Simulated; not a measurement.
SiOs:
```
CELL_PARAMETERS angstrom
      2.91927     0.00000     0.00000
      0.00000     2.91927     0.00000
      0.00000     0.00000     2.91927
ATOMIC_POSITIONS crystal
  Si 0.50000 0.50000 0.50000
  Os 0.00000 0.00000 0.00000
```

Relaxed with LDA. Special points in fractions of this cell's reciprocal vectors: Γ (0.000, 0.000, 0.000); X (0.000, 0.500, 0.000); M (0.500, 0.500, 0.000); R (0.500, 0.500, 0.500).

Problem. List the band energies nearest the Fermi level at these points for DFT-LDA with PAW potentials.

Solution. In eV from the Fermi level; about four levels below and three above (degenerate sets whole), none deeper than 8.9 eV; points with the same levels are listed once.

```json
[
 {"k": "Γ", "below": "-5.87 -5.87 -0.65 -0.65 -0.65", "above": "2.13 2.13 2.13"},
 {"k": "X", "below": "-4.77 -3.70 -3.70 -0.20", "above": "1.61 4.92 8.83 8.83"},
 {"k": "M", "below": "-4.71 -4.71 -2.68 -2.68", "above": "1.40 3.69 4.07"},
 {"k": "R", "below": "-7.81 -7.81 -7.81 -3.66", "above": "1.55 1.55 2.21 2.21 2.21"}
]
```

Space group Pm-3m (CsCl type). The workflow started from a Materials Project entry (that database holds measured and hypothetical structures alike); the Crystallography Open Database copy checked does not list it. COD files the formula under space group No. 198. Its standing as an ambient phase is unchecked. Symmetry was held in the LDA relaxation; whether a distortion lowers the energy is not shown. No spin polarisation was allowed. Spin–orbit coupling is left out wherever it is not named.

Potentials: the later of the program's two PAW sets.
